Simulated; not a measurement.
Ti2CO2:
```
CELL_PARAMETERS angstrom
      3.02923     0.00000     0.00000
     -1.51461     2.62339     0.00000
      0.00000     0.00000    35.00000
ATOMIC_POSITIONS crystal
  O  0.33333 0.66667 0.43676
  Ti 0.66667 0.33333 0.46266
  C  0.00000 0.00000 0.50000
  Ti 0.33333 0.66667 0.53734
  O  0.66667 0.33333 0.56324
```
The layer is periodic in x and y and isolated along z.

Relaxed with PBE. Independent particles, no excitons; A = (ω/c) L ε₂ for a thin sheet at normal incidence, 0.1 eV broadening.

**Question.** Tabulate the absorbance from plane-wave PAW PBE.

**Answer.** 

```csv
E (eV),A xx (%)
0.2,0.0
0.4,0.0
0.6,1.1
0.8,3.5
1.0,3.4
1.2,3.8
1.4,4.7
1.6,7.7
1.8,11.1
2.0,22.7
2.2,16.2
2.4,11.1
2.6,8.3
2.8,6.7
3.0,6.1
3.2,6.1
3.4,6.4
3.6,8.8
3.8,10.8
4.0,13.1
4.2,16.5
4.4,22.3
4.6,15.4
4.8,12.8
5.0,12.0
5.2,21.7
5.4,24.1
5.6,16.0
5.8,14.8
6.0,17.6
6.2,22.6
6.4,27.7
6.6,19.2
6.8,20.2
7.0,19.9
7.2,14.6
7.4,9.0
7.6,13.6
7.8,13.6
8.0,11.1
```

Space group P-3m1 (M2XT2 MXene (fcc sites)-type). The layer was typed in or built on a layer type; whether it exists free-standing was not checked. Symmetry was held in the PBE relaxation; its stability against distortions is not shown here. No spin polarisation was allowed.

Potentials: the earlier of the program's two PAW sets.
